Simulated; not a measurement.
Problem. Each is relaxed and computed with an electronic-structure code at the PBE level (PAW). Which is the only one with a gap?
A. HfGe, I4_1md (Hf on 4a, Ge on 4a)
B. HfSi, rock salt
C. HfS2, rutile
D. HfB, rock salt

Solution. C, HfS2, rutile. HfS2: gap 0.44 eV; HfB: metal; HfGe: metal; HfSi: metal. Constructed cells (a structure type filled with these elements, in neither database checked): HfS2, rutile; HfGe, I4_1md (Hf on 4a, Ge on 4a); HfSi, rock salt. Standing as an ambient phase not checked: HfB, rock salt. All cells were relaxed under the symmetry of their starts (and spin orders); stability against distortions was not tested throughout. Rows with no word on spin ran without spin polarisation. Spin–orbit coupling is left out wherever it is not named.

Potentials: the later of the program's two PAW sets.
